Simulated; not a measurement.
## Several inputs for Li₃SbS₃

Cell: a computed structure from the Materials Project (it need not be an observed phase), atoms as given.

Space group R-3:H (No. 148); a = 7.1369, c = 19.4924 Å, γ = 120.00°.

```csv
site,Wyckoff,site symmetry,x,y,z
Li,18f,1,0.9845,0.6948,0.3817
Sb,6c,3.,0.0000,0.0000,0.1815
S,18f,1,0.3562,0.9793,0.4128
```

One atom of each set is listed; the run and its k-mesh use a cell of 14 atoms with edges of 7.69, 7.69, 7.69 Å.

Reference run. The numbers come from a DFT calculation (PBE, plane waves and PAW, scalar-relativistic, 420 eV cutoff, Γ-centred 5×5×5 k-points, Fermi–Dirac smearing 0.02 eV).

It gives V_zz (10²¹ V/m²) S 8.82 (η 0.44), Sb -8.61 (η 0.00), among others. Each of these runs changes the input as listed (caps on SCF iterations aside):

A. kpoints.mp_grid.shift: not typed → [0.5, 0.5, 0.5]; hamiltonian.xc: pbe → lda
B. basis.ecutwfc: not typed → 500 eV; hamiltonian.pseudopotentials: {kind: paw} → {kind: paw, source: jth}

Problem. How does each run end, and how far do the gradients move?

Solution. 

| run | S V_zz (η) | Sb V_zz (η) | largest change of a gradient tensor, all atoms | note |
| --- | --- | --- | --- | --- |
| A | 8.80 (0.44) | -8.19 (0.00) | 0.42 | converged; another functional |
| B | 8.65 (0.45) | -8.45 (0.00) | 0.17 | converged; another set of PAW files; cutoff below the recommended one |

Run A moves them most, on Sb (V_zz from -8.61 to -8.19).

Run A changes kpoints.mp_grid.shift, hamiltonian.xc together, so the table can't tell their shares apart.

Run B changes basis.ecutwfc, hamiltonian.pseudopotentials together, so the table can't tell their shares apart.

On the reference run: Without spin–orbit coupling (the program notes it for Sb) the gradients can shift by some per cent, and by up to a factor of two, as the program warns. With these PAW files V_zz is typically within 2 to 3 % of all-electron values, but misses above 10 % occur on Sb.

Timing: 3 timed runs behind this (inputs of 14 atoms) needed 21 to 27 s of wall time each, on one thread of Intel Xeon 6975P-C (Granite Rapids). Launch command: `dft run input.yaml --threads 1 --pin off --max-ram 2560MiB --backend cpu --events-out ev --progress --plain --runs-dir out`. The hosts were shared, and the program was a development build.
